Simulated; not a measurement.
Structure search for CsAg

Method: DFT PBE, scalar-relativistic, plane waves, PAW. All cells share a 420 eV cutoff and Γ-centred k meshes spaced at most about 0.3 Å⁻¹ (2π included). No spin polarisation.

Energies over the elements count from the elements' standard structures at the same level, with no fitted energy shifts.

All energies are static (0 K, no zero-point motion). Larger cells and other orderings weren't all tried, so the list isn't exhaustive. Kohn–Sham gaps at this level usually fall short of measured ones.

Invented guesses were relaxed alike, and ends that match in structure were merged. ΔE counts from the first row. Coordination counts all near atoms (those within 1.25 times the shortest distance at each site; a plus sign parts nearer from farther groups). The ends were matched against large subsets of the Crystallography Open Database and the Materials Project, so a missing match doesn't prove that a structure is unreported.

| # | reached from | type and space group | atoms | Å³/atom | coordination | ΔE (meV/atom) | gap on mesh (eV) | in databases |
| --- | --- | --- | --- | --- | --- | --- | --- | --- |
| 1 | ScGa type (Cmcm) | CrB, Cmcm (No. 63) | 4 | 46.7 | Cs 7+2, Ag 2 | 0 | 0.15 | no match |
| 2 | CuPt (L1_1) type (R-3m) | R-3m (No. 166) | 2 | 58.2 | Cs 6, Ag 6 | 78 | 1.16 | no match |
| 3 | close-packed layers stacked AB | tungsten carbide, P-6m2 (No. 187) | 2 | 56.8 | Cs 6+2, Ag 6+2 | 97 | 1.11 | no match |
| 4 | zinc blende type (F-43m) | zinc blende, F-43m (No. 216) | 2 | 79.6 | Cs 4, Ag 4 | 169 | 1.83 | no match |

The lowest: Space group Cmcm (No. 63), orthorhombic, a = 5.425 Å, b = 13.355 Å, c = 5.158 Å. Cs has 2 Ag at 3.72 Å, 5 Ag at 3.96–4.13 Å, 6 Cs at 4.62–4.70 Å and 4 Cs at 5.16–5.43 Å; Ag is surrounded by 2 Ag at 2.87 Å, 2 Cs at 3.72 Å and 5 Cs at 3.96–4.13 Å. Its energy over the elements is +0.011 eV/atom. The formation energy is too near zero to say whether this cell lies below the elements. An observed structure of this formula, if there is one, may be missing.

```cif
data_structure
_symmetry_space_group_name_H-M 'Cmcm'
_symmetry_Int_Tables_number 63
_cell_length_a 5.4255
_cell_length_b 13.3549
_cell_length_c 5.1576
_cell_angle_alpha 90.000
_cell_angle_beta 90.000
_cell_angle_gamma 90.000
_cell_volume 373.70
loop_
_atom_site_label
_atom_site_type_symbol
_atom_site_symmetry_multiplicity
_atom_site_Wyckoff_symbol
_atom_site_fract_x
_atom_site_fract_y
_atom_site_fract_z
_atom_site_occupancy
Cs1 Cs 4 c 0.00000 0.14338 0.25000 1
Ag1 Ag 4 c 0.00000 0.45295 0.25000 1
```

The second: Space group R-3m (No. 166), trigonal, a = 5.464 Å, c = 13.496 Å. Cs has 6 Ag at 3.87 Å; Ag has 6 Cs at 3.87 Å. Counting all near atoms, the first has Cs 7+2, Ag 2 and the second has Cs 6, Ag 6. Shaken at random and relaxed again, row 3 came back. Cells without such a test can be saddle points.

```
Cs Ag
1.0
     2.73224    1.57746    4.49882
    -2.73224    1.57746    4.49882
     0.00000   -3.15492    4.49882
Cs Ag
1 1
Direct
  0.00000 0.00000 0.00000
  0.50000 0.50000 0.50000
```

Some structure types and database cells were kept out of the candidates from the start, so a known form may be missing.
